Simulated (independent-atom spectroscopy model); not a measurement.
Simulated ion backscattering from a thin film (Rutherford cross sections with L'Ecuyer screening, mean atomic weights, no energy loss or resonances); ideal resolution, and atoms about as light as the ion give no peak. Conditions: 2 MeV ⁴He ions, scattering angle 165°.

Question: Which composition gives this spectrum?

```csv
energy (keV),relative intensity
1138,3.2
1787,57.0
1843,100.0
```

In this model the signal per atom, relative to the largest, is 0.0323 for the peak at 1138, 0.570 for the peak at 1787, 1.00 for the peak at 1843.

A. CeSiIr₂
B. CeSi₃Ir
C. CeSiIr
D. CeSi₂Ir₃

Answer: C. Assignments: 1138 Si, 1787 Ce, 1843 Ir. Intensity over signal per atom gives Si 3.2/0.0323 ≈ 100, Ce 57.0/0.570 ≈ 100, Ir 100.0/1.00 ≈ 100, in the ratio 1 : 1 : 1.
